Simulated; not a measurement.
Te$_{2}$W:
```xyz
6
Lattice="3.4999 0.0000 0.0000 -1.7499 3.0310 0.0000 0.0000 0.0000 13.7406" Properties=species:S:1:pos:R:3 pbc="T T T"
Te     0.0000     2.0207     5.2607
Te     1.7499     1.0103     8.4799
Te     1.7499     1.0103    12.1310
Te     0.0000     2.0207     1.6096
W      0.0000     2.0207    10.3055
W      1.7499     1.0103     3.4352
```

Relaxed with PBE+D3(BJ).

Problem. Map the electron localisation function on the plane through (0.333, 0.667, 0.383) spanned by u = [0, 0, 1] and v = [1, -1, 0] in lattice vectors, from the unnamed program at the PBE+D3(BJ) level (PAW).

Solution. x is the fraction of u, y of v (the angle between them is 90°; rows are the nearest grid lines); atoms in the plane: Te at (0.00, 0.00), Te at (0.23, 0.33), Te at (0.50, 0.33), Te at (0.73, 0.00), W at (0.37, 0.00), W at (0.87, 0.33).
```
|= +%@-  .:--=@: %#:-.  .%@#.: :++-:++- =|
|  +%@-  .:--=@+:@*:-.  .%@#:  :++-:++=  |
|-+#@%: ..-=-:*@@%--=:. .+@%*--+**=-+#+=-|
|+*%@*. .:-=-:-*#=:-=:. .=@%#*+*#*==+#*++|
|*#%%=. .::--::--::--:.. :#@#***#*+++##**|
|++=-.  ..:::::---:::..   :=+++===++====+|
|::..   .....:-==-::...   ..:::::-++=-:::|
|..      .....-=+-:...      ....:-=+-:...|
|.         ...-=+-:..         ...-=+-:...|
|...   ..:::::-++=-:::..   .....:-==-::..|
|:..   :=+++===++====+=-.  ..:::::---::::|
|::.. .=##****+++++**##*:  ..:--::::::--:|
|-:. .=@%#*+*#*==+#*+*%@*. .:-=-:-*#=:-=-|
|-:. .+@%*--+**=-+#+=+#@%: ..-=-:*@@%--=-|
|-:. .#@#= .=+*--+*+.:*@@:  .:---%%%@+:=-|
|:.  .%@#.: :++-:++-  +%@-  .:--=@: %#:-:|
|-.. .%@#:  :++-:++=  +%@-  .:--=@+:@*---|
|=-. .*@#- .=**-:+*+.:*@@: .:=+=-%%#@+-+=|
|*+=..=@%*--+#*-:+#*=+#@#..-+*#*-*@@#=+#*|
|*#%#:.+%#*#%#=---*%##%#:.+%#*#%#=---*%#*|
|+*%@=.:*##%%+=**==#%##=.:%%#**#%+::=##*+|
|-+#@#..-+*#*-*@@#=+#+=..=@%*--+#*-:+#*=-|
|  +%@-  .:--=@+:@*--.. .%@#:  :++-:++=  |
|= +%@-  .:--=@: %#:-.  .%@#.: :++-:++- =|
```
Scale: ten equal steps from -0.020 (start of ' ') to 0.755 (end of '@'), in the order ' .:-=+*#%@'; x runs from 0.000 to 1.00, y from 0.000 (bottom) to 1.00 (top).

The density is the valence pseudo-density with augmentation charge, so density and ELF within about 1 Å of a nucleus are not all-electron values.

Space group P6_3/mmc. The first step of the workflow began from a Materials Project structure, measured or hypothetical; the Crystallography Open Database copy checked does not list it. COD files the formula under space group No. 31, so this cell is another polymorph or a model. Whether it is the stable phase at ambient conditions was not checked. The cell was relaxed with PBE+D3(BJ) under the symmetry of its start; of distortions, only those at the zone centre were tested. The run is not spin-polarised. Scalar-relativistic: spin–orbit coupling is off unless named, which matters more the heavier the elements.

Potentials: the later of the program's two PAW sets.
